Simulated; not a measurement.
Here is the system:

Cu3N:
```
CELL_PARAMETERS angstrom
      0.00000     2.73928     2.73928
      2.73928     0.00000     2.73928
      2.73928     2.73928     0.00000
ATOMIC_POSITIONS crystal
  N  0.00000 0.00000 0.00000
  Cu 0.50000 0.50000 0.50000
  Cu 0.25000 0.25000 0.25000
  Cu 0.75000 0.75000 0.75000
```

This is the PBEsol-relaxed structure.

Problem. All from DFT-PBEsol with PAW potentials, unless another level is named. Give the highest zone-centre frequency.

Solution. 237 cm⁻¹.

Problem. Predict the bulk modulus (Birch–Murnaghan fit).

Solution. 172 GPa.

Space group Fm-3m. A made-up cell: these elements were put on the sites of a structure type; neither database checked (COD, Materials Project) lists it. COD files the formula under space group No. 221, so this cell is another polymorph or a model. Its standing as an ambient phase is unchecked. The cell was relaxed with PBEsol under the symmetry of its start. At this level the phase is dynamically unstable (imaginary phonons). No spin polarisation was allowed. As this level gives no gap, phonon frequencies hold no LO–TO term and depend on the k-mesh and smearing (Fermi–Dirac, 0.1 eV here).

Potentials: the earlier of the program's two PAW sets. The files were generated under PBE; for other functionals the program regenerates the frozen cores, and for LDA and PBEsol the local potential too.
